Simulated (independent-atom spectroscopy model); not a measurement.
**Angle-resolved photoemission from 1.9 nm Nb₂O₅ on Si**

Simulated: angle-resolved photoelectron peak ratio of a uniform film on a substrate, with effective attenuation lengths from TPP-2M inelastic mean free paths (nominal band gaps) corrected for elastic scattering by the single-scattering albedo, Dirac-Hartree-Slater cross sections, magic-angle geometry in the dipole approximation. Angles are from the surface normal. Film Nb₂O₅ (4.1 g/cm³) on Si (2.33 g/cm³), photon energy 1486.7 eV, peaks O 1s (film) and Si 2s (substrate).

Attenuation lengths: 1.74 nm for the film peak in the film, 2.30 nm for the substrate peak in the film and 2.75 nm in the substrate.

The ratio is R = R∞·[1 − exp(−d/(L_f cos θ))]/exp(−d/(L_s cos θ)), with L_f and L_s the first two lengths and R∞ = 1.788 the ratio of the bulk signals, which holds the third.

```tsv
emission angle (°)	film/substrate ratio
0	2.72
10	2.77
20	2.96
30	3.33
40	3.99
45	4.52
50	5.28
55	6.42
```
